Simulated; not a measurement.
CdPt$_{5}$As (space group P4/mmm)

```
CELL_PARAMETERS angstrom
      3.98187     0.00000     0.00000
      0.00000     3.98187     0.00000
      0.00000     0.00000     7.22343
ATOMIC_POSITIONS crystal
  Cd 0.50000 0.50000 0.00000
  As 0.00000 0.00000 0.50000
  Pt 0.00000 0.50000 0.28653
  Pt 0.00000 0.50000 0.71347
  Pt 0.50000 0.00000 0.28653
  Pt 0.50000 0.00000 0.71347
  Pt 0.00000 0.00000 0.00000
```

The slice is a (001) plane (indices of the conventional cell) through the point (0.500, 0.500, 0.000) (fractional), spanned by u = [100] and v = [010] in vectors of this cell: u (3.98 Å) and v (3.98 Å, at 90° to u). It covers one period; positions are fractions (u, v).

Calculation: r2SCAN (plane waves to 500 eV, PAW, scalar-relativistic). k mesh 12×12×7. These are valence fields of a PAW run, semicore shells included where kept as valence: close to a nucleus they are smooth pseudo fields. CdPt5As is run without spin polarisation. CdPt5As was relaxed with its symmetry unable to fall. Spin-orbit coupling is left out, though Pt is heavy. This structure of CdPt5As comes from the Materials Project and wasn't matched to a measured cell, so whether it has been observed is unchecked.

Problem. Predict the map of the electrostatic potential energy of an electron, from the cell's mean on the slice.

Solution. 
```
|xxxxxxx .+#%@@@@@%#+. xxxxxx|
|xxxxxxx :+#%@@@@@%#+: xxxxxx|
|xxxxxxx -+#%%@@@%%#+- xxxxxx|
|xxxxxx .=*#########*=. xxxxx|
|xxxxx  -=+***+++***+=-  xxxx|
|xxxx  :=++=-::.::-=++=:  xxx|
|x   .-===-.   x   .-===-.   |
|..:-==+=:  xxxxxxx  :=+==-:.|
|++++*++-  xxxxxxxxx  -++*+++|
|#####*=. xxxxxxxxxxx .=*####|
|%%%%#*- xxxxxxxxxxxxx -*#%%%|
|@@@%#*: xxxxxxxxxxxxx :*#%@@|
|@@@@#+: xxxxxxxxxxxxx :+#@@@|
|@@@@#+.xxxxxxxxxxxxxxx.+#@@@|
|@@@@#+: xxxxxxxxxxxxx :+#@@@|
|@@@%#*: xxxxxxxxxxxxx :*#%@@|
|%%%%#*- xxxxxxxxxxxxx -*#%%%|
|#####*=. xxxxxxxxxxx .=*####|
|++++*++-  xxxxxxxxx  -++*+++|
|..:-==+=:  xxxxxxx  :=+==-:.|
|x   .-===-.   x   .-===-.   |
|xxxx  :=++=-::.::-=++=:  xxx|
|xxxxx  -=+***+++***+=-  xxxx|
|xxxxxx .=*#########*=. xxxxx|
|xxxxxxx -+#%%@@@%%#+- xxxxxx|
|xxxxxxx :+#%@@@@@%#+: xxxxxx|
|xxxxxxx .+#%@@@@@%#+. xxxxxx|
|xxxxxxxx.+#%@@@@@%#+.xxxxxxx|
```
Scale: ten equal steps from 4.00 (start of ' ') to 12.49 (end of '@'), in the order ' .:-=+*#%@'. Values: electrostatic potential energy of an electron, from the cell's mean, in eV. The map has 28 points along u (one character each, u = 0 at the left) and 28 along v (v = 0 in the bottom row). Points within 1 Å of a nucleus are blanked (x), as the pseudised field means little there. Values under 4 eV are set to 4. The zero, the cell's mean, hangs on the PAW cores.
